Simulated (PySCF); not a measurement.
Data sheet of C2H6Sb+ (SMILES [CH3][Sb+][CH3])

| quantity | value | level | conditions |
|---|---|---|---|
| highest occupied level | -12.99 eV | B3LYP/def2-TZVPD, PySCF | [1] |
| highest occupied level | -14.44 eV | CAM-B3LYP/def2-TZVPD, PySCF | [1] |
| highest occupied level | -12.12 eV | PBE/def2-TZVPD, PySCF | [1] |
| mean static polarisability | 58.3 bohr³ | B3LYP/def2-TZVPD, PySCF | [1] |
| mean static polarisability | 57.6 bohr³ | CAM-B3LYP/def2-TZVPD, PySCF | [1] |
| mean static polarisability | 59.3 bohr³ | PBE/def2-TZVPD, PySCF | [1] |
| orbital gap | 3.17 eV | B3LYP/def2-TZVPD, PySCF | [1] |
| orbital gap | 5.91 eV | CAM-B3LYP/def2-TZVPD, PySCF | [1] |
| orbital gap | 1.78 eV | PBE/def2-TZVPD, PySCF | [1] |

[1] gas phase, geometry B3LYP-D3(BJ)/def2-SVP.

Each value carries the errors of the level beside it; levels differ from row to row.
